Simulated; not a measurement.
Values for one crystal, relaxed and computed with plane-wave PAW PBEsol; other levels are named.

* **Volume per atom**: 20.01 Å³
* **Electronic character**: metallic (no gap)
* **Formation energy from the elements (no fitted shifts)**: -0.36 eV/atom
* **Density of states at the Fermi level**: 0.26 states/eV per atom (mean over ±0.08 eV)
* **Bulk modulus (Birch–Murnaghan fit)**: 36.6 GPa
* **Pressure derivative B′**: 4.1

Question: Pick the material that matches.
A) Mg2Sn, fluorite or antifluorite type
B) TlSn, L1₀ or tetragonal B2
C) AlNi3, Cu3Au type
D) LiSn, P2/m (Li on 2n, Sn on 2m, Li on 1e, Sn on 1a)

Answer: D, LiSn, P2/m (Li on 2n, Sn on 2m, Li on 1e, Sn on 1a)

The workflow started from an entry of the Crystallography Open Database (COD). Its standing as an ambient phase is unchecked. The cell was relaxed with PBEsol under the symmetry of its start; whether a distortion lowers the energy is not shown. The references are the lowest solids computed at this level, not always the standard phases. Scalar-relativistic: spin–orbit coupling is off unless named, which matters more the heavier the elements.

Potentials: the later of the program's two PAW sets.
